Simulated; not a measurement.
GaAs:
```
CELL_PARAMETERS angstrom
      3.98828     0.00000     0.00000
     -1.99414     3.45396     0.00000
      0.00000     0.00000     6.57284
ATOMIC_POSITIONS crystal
  Ga 0.33333 0.66667 0.00002
  Ga 0.66667 0.33333 0.50002
  As 0.33333 0.66667 0.37398
  As 0.66667 0.33333 0.87398
```

Relaxed with PBEsol. Special points in fractions of this cell's reciprocal vectors: Γ (0.000, 0.000, 0.000); M (0.500, 0.000, 0.000); K (0.333, 0.333, 0.000); A (0.000, 0.000, 0.500); L (0.500, 0.000, 0.500); H (0.333, 0.333, 0.500).

Q: List the band energies nearest the valence-band maximum at these points for plane-wave PAW PBEsol.

A: In eV from the valence-band maximum; about four levels below and three above (degenerate sets whole), none deeper than 8.9 eV; points with the same levels are listed once.

```
k                        below                          above
-  ---------------------------  -----------------------------
Γ  -1.26 -1.26 -0.19 0.00 0.00            0.43 0.64 3.44 3.44
M      -4.17 -2.75 -2.47 -1.23                 1.23 2.25 3.71
K      -4.60 -3.11 -3.11 -2.86                 2.10 4.71 4.71
A      -0.72 -0.72 -0.72 -0.72  1.38 1.38 4.26 4.26 4.26 4.26
L      -2.24 -2.24 -2.12 -2.12            1.21 1.21 2.84 2.84
H      -3.91 -3.91 -1.76 -1.76            1.99 1.99 4.64 4.64
```

Space group P6_3mc (wurtzite). The first step of the workflow began from a Materials Project structure, measured or hypothetical; the Crystallography Open Database copy checked does not list it. It is not the phase usual at ambient conditions (space group No. 216). The cell was relaxed with PBEsol under the symmetry of its start; whether a distortion lowers the energy is not shown. Spin–orbit coupling is left out wherever it is not named.

Potentials: the later of the program's two PAW sets.
